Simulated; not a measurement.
# What a change of settings does: NaPt (CsCl type)

First run: DFT, PBE, PAW with the program's default frozen-core files, fully relativistic files with spin-orbit coupling.

Command: `dft run input.yaml --threads 1 --pin off --max-ram 2048MiB --backend cpu --events-out ev --progress --plain --runs-dir out` It took 16 s on 1 thread of Arm Neoverse V2, with other jobs on the host, peak memory 0.41 GiB.

```yaml
crystal:
  lattice:
    - [3.2877942238, 0.0, 0.0]
    - [0.0, 3.2877942238, 0.0]
    - [0.0, 0.0, 3.2877942238]
  atoms:
    - { symbol: Na, position: [0.0, 0.0, 0.0] }
    - { symbol: Pt, position: [0.5, 0.5, 0.5] }
kpoints:
  mp_grid: { grid: [11, 11, 11] }
  band_path:
    path:
      - [0.0, 0.0, 0.0]
      - [0.0, 0.5, 0.0]
      - [0.5, 0.5, 0.0]
      - [0.0, 0.0, 0.0]
      - [0.5, 0.5, 0.5]
      - [0.0, 0.5, 0.0]
      - [0.5, 0.5, 0.5]
      - [0.5, 0.5, 0.0]
    npoints: 8
scf:
  occupations: { method: fermi_dirac, width: 0.05 }
hamiltonian:
  xc: pbe
  pseudopotentials: { kind: paw_fr }
output:
  forces: true
  stress: true
  eigenvalues: true
magnetization:
  noncollinear: true
  spin_orbit: true
```

The cell comes from a relaxation on PAW files under the same functional, begun from a prototype that needn't be the stable phase.

This run: spin-orbit coupling on.

It converges in 8 SCF iterations at a pressure of 0.08 GPa, cutoff 420 eV.

A second input differs as follows:

```diff
   occupations: { method: fermi_dirac, width: 0.05 }
+  max_iter: 80
 hamiltonian:
   spin_orbit: true
+basis:
+  ecutwfc: "520 ev"
```

Problem. What is wrong with it, and what does the program do?

Solution. The change was made to test a mistyped or wrong unit on the cutoff. The run is refused before any iteration. The log ends:
```
Error: YAML parse error: error: line 36 column 12: unknown unit factor `ev` — a unit is read by its exact case: `eV` is a unit here, `ev` is not
  --> <input>:36:12
   |
34 |   spin_orbit: true
35 | basis:
36 |   ecutwfc: "520 ev"
   |            ^ unknown unit factor `ev` — a unit is read by its exact case: `eV` is a unit here, `ev` is not
```
